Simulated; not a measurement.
B2O3:
```yaml
crystal:
  lattice:
    - [4.28947, 0.00000, 0.00000]
    - [-2.14473, 3.71479, 0.00000]
    - [0.00000, 0.00000, 8.05249]
  atoms:
    - { symbol: B, position: [0.75738, 0.60456, 0.77349] }
    - { symbol: B, position: [0.39544, 0.15282, 0.10682] }
    - { symbol: B, position: [0.84718, 0.24262, 0.44016] }
    - { symbol: B, position: [0.60456, 0.75738, 0.22651] }
    - { symbol: B, position: [0.15282, 0.39544, 0.89318] }
    - { symbol: B, position: [0.24262, 0.84718, 0.55984] }
    - { symbol: O, position: [0.16297, 0.56128, 0.45838] }
    - { symbol: O, position: [0.43872, 0.60168, 0.79171] }
    - { symbol: O, position: [0.39832, 0.83703, 0.12504] }
    - { symbol: O, position: [0.56128, 0.16297, 0.54162] }
    - { symbol: O, position: [0.60168, 0.43872, 0.20829] }
    - { symbol: O, position: [0.83703, 0.39832, 0.87496] }
    - { symbol: O, position: [0.00000, 0.85259, 0.66667] }
    - { symbol: O, position: [0.14741, 0.14741, 0.00000] }
    - { symbol: O, position: [0.85259, 0.00000, 0.33333] }
```

Cartesian axes are those of the cell as given.

Give the high-frequency dielectric tensor and the Born effective charge tensors of the independent atoms from DFPT, the unnamed program at the LDA level (PAW).


ε∞:
```
3.01  0.00  0.00
0.00  3.01  0.00
0.00  0.00  2.94
```
Z* of atom 1 (B), rows: field, columns: displacement, in e:
```
 3.18  -0.05   0.08
 0.17   2.06  -0.33
-0.29  -0.75   2.32
```
Z* of atom 7 (O), rows: field, columns: displacement, in e:
```
-1.16  -0.53   0.04
-0.45  -2.51  -0.50
 0.17  -0.70  -1.40
```
Z* of atom 13 (O), rows: field, columns: displacement, in e:
```
-1.75  -0.29   0.58
-0.29  -1.41   0.33
 0.89   0.52  -1.83
```


Space group P3_121. The first step of the workflow began from a Materials Project structure, measured or hypothetical; the Crystallography Open Database files this formula in space group No. 152, but the cells were not matched. Whether it is the stable phase at ambient conditions was not checked. Symmetry was held in the LDA relaxation; phonons on a q-mesh show no instability.

Potentials: the later of the program's two PAW sets.
